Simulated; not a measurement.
TiPbO$_{3}$:
```yaml
crystal:
  lattice:
    - [3.84208, 0.00000, 0.00000]
    - [0.00000, 3.84208, 0.00000]
    - [0.00000, 0.00000, 4.48584]
  atoms:
    - { symbol: Ti, position: [0.50000, 0.50000, 0.47500] }
    - { symbol: Pb, position: [0.00000, 0.00000, 0.02357] }
    - { symbol: O, position: [0.50000, 0.50000, 0.86316] }
    - { symbol: O, position: [0.50000, 0.00000, 0.37213] }
    - { symbol: O, position: [0.00000, 0.50000, 0.37213] }
```

Relaxed with plane-wave PAW r²SCAN. Indices refer to the conventional cell of P4mm, a = b = 3.8421 Å, c = 4.4858 Å, α = β = γ = 90.00°.

Q: Simulate the powder diffraction pattern (neutron, λ = 1.5401 Å; lines above 1 %) up to 2θ = 90°.

A: Simulated powder pattern, neutron, λ = 1.5401 Å (kinematic, ideal powder, no thermal factors, coherent scattering alone; the 30 strongest lines at most, above 1 %, up to 2θ = 90°):

```tsv
2θ (°)	d (Å)	I/Imax (%)	hkl
19.77	4.486	11	(001)
23.12	3.842	8.8	(100)
30.60	2.918	9.2	(101)
38.70	2.324	100	(111)
40.16	2.243	6.4	(002)
46.85	1.937	22	(102)
47.26	1.921	26	(200)
51.71	1.766	7.7	(201)
52.87	1.730	9.5	(112)
53.25	1.718	3.8	(210)
57.36	1.605	6.1	(211)
61.99	1.495	4.4	(003)
63.71	1.459	12	(202)
67.09	1.393	10.0	(103)
68.74	1.364	24	(212)
69.07	1.358	14	(220)
72.01	1.310	3.7	(113)
72.64	1.300	4.6	(221)
73.92	1.281	1.2	(300)
77.41	1.231	2.0	(301)
81.48	1.180	12	(203)
82.09	1.173	64	(311)
83.02	1.162	8.6	(222)
86.11	1.128	15	(213)
86.73	1.121	2.5	(004)
87.64	1.112	9.2	(302)
```

Its axis ratio c/a = 1.17 departs by over 6 % from that of the usual cell of this phase: another minimum, or an error of the functional. Symmetry was held in the r²SCAN relaxation; its stability against distortions is not shown here. No spin polarisation was allowed. Scalar-relativistic: spin–orbit coupling is off unless named, which matters more the heavier the elements.

Potentials: the later of the program's two PAW sets.
